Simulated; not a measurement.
The relaxed structure here is a generated cell of Sn: the first start was made by placing the elements on the sites of a structure type, and the end was not matched to a known phase here, so it may be hypothetical. Known forms of Sn include space group No. 141, 227.

The end point of a relaxation of Sn. Calculation: PBE (plane waves to 420 eV, PAW, scalar-relativistic).

```cif
data_Sn8
_chemical_formula_sum 'Sn8'
_space_group_name_H-M_alt 'P 1'
_space_group_IT_number 1
_cell_length_a 6.67288
_cell_length_b 6.67288
_cell_length_c 6.67288
_cell_angle_alpha 109.471
_cell_angle_beta 109.471
_cell_angle_gamma 109.471
loop_
_space_group_symop_operation_xyz
  'x, y, z'
loop_
_atom_site_label
_atom_site_type_symbol
_atom_site_fract_x
_atom_site_fract_y
_atom_site_fract_z
_atom_site_occupancy
Sn1 Sn 0.38755 0.38755 0.38755 1
Sn2 Sn 0.50000 0.00000 0.11245 1
Sn3 Sn 0.00000 0.11245 0.50000 1
Sn4 Sn 0.11245 0.50000 0.00000 1
Sn5 Sn 0.88755 0.88755 0.88755 1
Sn6 Sn 0.50000 0.00000 0.61245 1
Sn7 Sn 0.00000 0.61245 0.50000 1
Sn8 Sn 0.61245 0.50000 0.00000 1
```

Task: Find the space group and the Wyckoff positions (tolerance 0.01 Å).

Result: Space group I-43d (No. 220); a = b = c = 7.705 Å, α = β = γ = 90.00°

| atom | site | symmetry | x | y | z |
|---|---|---|---|---|---|
| Sn | 16c | .3. | 0.1938 | 0.1938 | 0.1938 |

This is the AFLOW prototype A_cI16_220_c (as in Li).

Task: Give the shortest distances between elements (the closest pairs, up to four, under 3.6 Å).

Result: Sn–Sn 3.11 Å.

The volume per atom comes out as 28.59 Å³. The band gap comes out as zero (metallic) and the density of states at the Fermi level is about 0.46 states/eV/atom (0.05 eV Fermi–Dirac broadening, 9×9×9 k-mesh).

No spin polarisation in the result.

The run could not lose the symmetry of its start: the end is stationary, and may be a saddle point rather than a minimum.
